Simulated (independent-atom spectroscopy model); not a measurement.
Electron backscattering and penetration of ErNi

Material: ErNi, density 9.633 g/cm³ (from a cell in the Crystallography Open Database). Simulated by single-scattering Monte Carlo in a thick homogeneous target (6000 tracks per energy, so values carry statistical noise): Dirac partial-wave elastic cross sections of free atoms and continuous slowing down by the Joy-Luo formula, without straggling or secondary electrons. Tracks are followed down to 3 % of the beam energy or 100 eV, whichever is larger.

Beam tilt 60° from the normal.

```
beam (keV)  backscatter coefficient  mean exit energy / beam energy  depth holding 99 % of tracks (nm)  median deposition depth (nm)  radius holding 90 % of exits (nm)
         3                     0.56                            0.76                                 51                            11                                 31
        10                     0.59                            0.80                                300                            76                                170
        15                     0.58                            0.81                                570                           150                                330
```

Run: 0.51 s of CPU time on 1 thread of Intel(R) Xeon(R) Processor @ 2.60GHz (shared host), peak memory 0.87 GiB.
